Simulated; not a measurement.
According to plane-wave PAW PBEsol, MgSe in the wurtzite structure (P6_3mc) relaxes to a = 4.220 Å, c = 6.783 Å. Mg has 4 nearest neighbours from 2.57 Å (tetrahedral); Se has 4 nearest neighbours from 2.57 Å (tetrahedral). Its formation energy from the elements is -1.22 eV/atom, with no fitted shifts.

It is gapped at this level: 2.52 eV (direct). The valence maximum lies at Γ and the conduction minimum at Γ. The screened hybrid HSE06 puts the gap at 3.64 eV. Gap from PBEsol with spin–orbit coupling: 2.42 eV. The electron mass is 0.18, 0.19, 0.19 mₑ (principal values). The hole mass is 0.18, 3.0, 3.0 mₑ (principal values).

The bulk modulus is 47.4 GPa.

The first step of the workflow began from a Materials Project structure, measured or hypothetical; the Crystallography Open Database copy checked does not list it. COD files the formula under space group No. 225. Whether it is the stable phase at ambient conditions was not checked. The PBEsol relaxation kept the symmetry of its start; its stability against distortions is not shown here. The references are the lowest solids computed at this level, not always the standard phases. Scalar-relativistic: spin–orbit coupling is off unless named, which matters more the heavier the elements.

Potentials: the later of the program's two PAW sets.
